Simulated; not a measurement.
## From formation energies to a reaction energy: Ga3BSb2

The calculation used DFT PBE, scalar-relativistic, plane waves, PAW. Settings: cutoff 420 eV, Γ-centred meshes spaced at most about 0.3 Å⁻¹, and about 0.25 Å⁻¹ or finer for metals (2π included), Gaussian smearing. No spin polarisation.

Formation energies are uncorrected and refer to the elements' standard structures at the same level.

These are static total energies at zero pressure. These runs have no spin–orbit coupling, which can matter for Sb.

A trial structure of Ga3BSb2 (reached from: Ti3NbAl2 type (P-3m1); relaxed: space group P-3m1 (No. 164), a = 3.570 Å, c = 10.911 Å) has a formation energy of 0.347 eV/atom. At its composition the lowest mixture among the elements and 3 reference phases computed alike (others may be missing) consists of these:

```json
{"phase": "Ga (solid)", "source": "element", "ΔE_f (eV/atom)": "-0.001"}
{"phase": "B (solid)", "source": "element", "ΔE_f (eV/atom)": "0.000"}
{"phase": "GaSb (F-43m)", "source": "Materials Project", "ΔE_f (eV/atom)": "-0.166"}
```

The lowest database cell of Ga (-0.001) lies slightly below the reference, hence the non-zero entry.

**Question.** Write the balanced decomposition and find its energy per atom, per formula unit and per mole of formula units.

**Answer.** Balancing Ga, B and Sb gives Ga3BSb2 → Ga + B + 2 GaSb. The left side holds 6 atoms, and the products take 1/6 (Ga), 1/6 (B) and 4/6 (GaSb) of them. The mixture therefore lies at 1/6 × (-0.001) + 1/6 × (0.000) + 4/6 × (-0.166) = -0.111 eV/atom. The reaction energy is -0.111 − (0.347) = -0.458 eV/atom. Times 6 atoms that is -2.748 eV per Ga3BSb2, and times 96.485 it is -265 kJ per mole of Ga3BSb2. Decomposition is downhill, so the trial structure is unstable against this mixture.
